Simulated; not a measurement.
In the unnamed program at the PBE level (PAW), TiTe$_{2}$ in the CdI2 type structure (P-3m1) relaxes to a = 3.771 Å, c = 6.866 Å. Ti has 6 nearest neighbours from 2.78 Å (octahedral); Te has 3 nearest neighbours from 2.78 Å (trigonal pyramidal). Against the elements it lies at -700 meV/atom, with no fitted shifts.

Electronic character: metallic (no gap).

The cell was relaxed with PBE under the symmetry of its start. No spin polarisation was allowed. A crystal of weakly bound layers computed without a dispersion correction: the cell and the soft elastic constants depend strongly on that. The references are the lowest solids computed at this level, not always the standard phases. Scalar-relativistic: spin–orbit coupling is off unless named, which matters more the heavier the elements.

Potentials: the later of the program's two PAW sets.
